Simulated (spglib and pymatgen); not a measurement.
## SiO2 in P4₃2₁2

Space group P4₃2₁2 (No. 96); a = b = 7.5258 Å, c = 8.6836 Å, α = β = γ = 90.00°

```csv
atom,site,symmetry,x,y,z
Si,4a,..2,0.4160,0.4160,0.0000
Si,8b,1,0.3261,0.1202,0.2470
O,8b,1,0.4446,0.1239,0.4005
O,8b,1,0.1204,0.1159,0.2963
O,8b,1,0.3638,0.2965,0.1467
```

Task: Expand the sites to the full conventional cell.

Result: 36 atoms, in fractional coordinates:

| atom | x | y | z |
|---|---|---|---|
| Si | 0.0840 | 0.9160 | 0.7500 |
| Si | 0.4160 | 0.4160 | 0.0000 |
| Si | 0.5840 | 0.5840 | 0.5000 |
| Si | 0.9160 | 0.0840 | 0.2500 |
| Si | 0.1202 | 0.3261 | 0.7530 |
| Si | 0.1739 | 0.6202 | 0.5030 |
| Si | 0.3261 | 0.1202 | 0.2470 |
| Si | 0.3798 | 0.8261 | 0.9970 |
| Si | 0.6202 | 0.1739 | 0.4970 |
| Si | 0.6739 | 0.8798 | 0.7470 |
| Si | 0.8261 | 0.3798 | 0.0030 |
| Si | 0.8798 | 0.6739 | 0.2530 |
| O | 0.0554 | 0.6239 | 0.3495 |
| O | 0.1239 | 0.4446 | 0.5995 |
| O | 0.3761 | 0.9446 | 0.1505 |
| O | 0.4446 | 0.1239 | 0.4005 |
| O | 0.5554 | 0.8761 | 0.9005 |
| O | 0.6239 | 0.0554 | 0.6505 |
| O | 0.8761 | 0.5554 | 0.0995 |
| O | 0.9446 | 0.3761 | 0.8495 |
| O | 0.1159 | 0.1204 | 0.7037 |
| O | 0.1204 | 0.1159 | 0.2963 |
| O | 0.3796 | 0.6159 | 0.4537 |
| O | 0.3841 | 0.6204 | 0.0463 |
| O | 0.6159 | 0.3796 | 0.5463 |
| O | 0.6204 | 0.3841 | 0.9537 |
| O | 0.8796 | 0.8841 | 0.7963 |
| O | 0.8841 | 0.8796 | 0.2037 |
| O | 0.1362 | 0.7965 | 0.6033 |
| O | 0.2035 | 0.8638 | 0.8967 |
| O | 0.2965 | 0.3638 | 0.8533 |
| O | 0.3638 | 0.2965 | 0.1467 |
| O | 0.6362 | 0.7035 | 0.6467 |
| O | 0.7035 | 0.6362 | 0.3533 |
| O | 0.7965 | 0.1362 | 0.3967 |
| O | 0.8638 | 0.2035 | 0.1033 |

The structure is the DFT-relaxed one (GGA, GGA+U or r2SCAN) of Materials Project entry mp-559872. (spglib and pymatgen; tolerance 0.01 Å.)
